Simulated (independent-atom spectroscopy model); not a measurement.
X-ray reflectivity of IrO₂ / Cu / WSe₂ / SrTiO₃

Calculated: specular X-ray reflectivity by Parratt recursion with Névot-Croce roughness and Henke factors; no beam divergence or background; θ is the grazing angle of incidence, not 2θ. Photon energy 8047.8 eV; layers from the top.

| layer | density (g/cm³) | thickness (nm) | roughness of its top (nm) |
| --- | --- | --- | --- |
| IrO₂ | 10.38 | 6.03 | 0.38 |
| Cu | 8.65 | 18.6 | 0.32 |
| WSe₂ | 8.96 | 5.1 | 0.56 |
| SrTiO₃ | 5.12 | substrate | 1 |

(θ (°), log₁₀ R): (0.080, -0.01), (0.110, -0.02), (0.140, -0.02), (0.170, -0.03), (0.200, -0.04), (0.230, -0.04), (0.260, -0.05), (0.290, -0.06), (0.320, -0.08), (0.350, -0.10), (0.380, -0.16), (0.410, -0.50), (0.440, -0.63), (0.470, -0.83), (0.500, -1.22), (0.530, -1.10), (0.560, -1.23), (0.590, -1.57), (0.620, -1.63), (0.650, -1.62), (0.680, -1.81), (0.710, -2.10), (0.740, -2.13), (0.770, -2.11), (0.800, -2.30), (0.830, -2.60), (0.860, -2.61), (0.890, -2.50), (0.920, -2.58), (0.950, -2.83), (0.980, -2.93), (1.010, -2.78), (1.040, -2.73), (1.070, -2.84), (1.100, -3.02), (1.130, -3.03), (1.160, -2.95), (1.190, -2.96), (1.220, -3.07), (1.250, -3.21)

The reflectivity stays below one half from 0.41° on. Away from its ends the grid shows 4 minima deeper than 0.02 in log₁₀ R, and log₁₀ R is -3.2 at 1.25°.
